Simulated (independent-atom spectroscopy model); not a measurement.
# Photon attenuation of BaNi₂P₂

Material: BaNi₂P₂, density 5.696 g/cm³ (from a DFT-relaxed cell). Computed as the mass-weighted sum of elemental attenuation coefficients from the Elam tables.

| hν (keV) | μ/ρ (cm²/g) | half-value layer (mm) | photo (%) | coherent (%) | incoherent (%) |
| --- | --- | --- | --- | --- | --- |
| 2.74 | 1076 | 0.00113 | 99.6 | 0.4 | 0.0 |
| 10 | 166.0 | 0.00733 | 98.8 | 1.1 | 0.0 |
| 15 | 56.19 | 0.0217 | 97.7 | 2.2 | 0.2 |
| 17.48 | 37.09 | 0.0328 | 97.0 | 2.7 | 0.3 |
| 24.2 | 15.25 | 0.0798 | 94.9 | 4.4 | 0.7 |
| 40 | 12.52 | 0.0972 | 96.5 | 2.5 | 1.0 |
| 59.54 | 4.408 | 0.276 | 93.3 | 3.8 | 2.9 |
| 150 | 0.4493 | 2.71 | 67.2 | 7.4 | 25.4 |
| 189 | 0.2856 | 4.26 | 54.6 | 7.6 | 37.7 |
| 300 | 0.1454 | 8.37 | 29.3 | 6.3 | 64.4 |
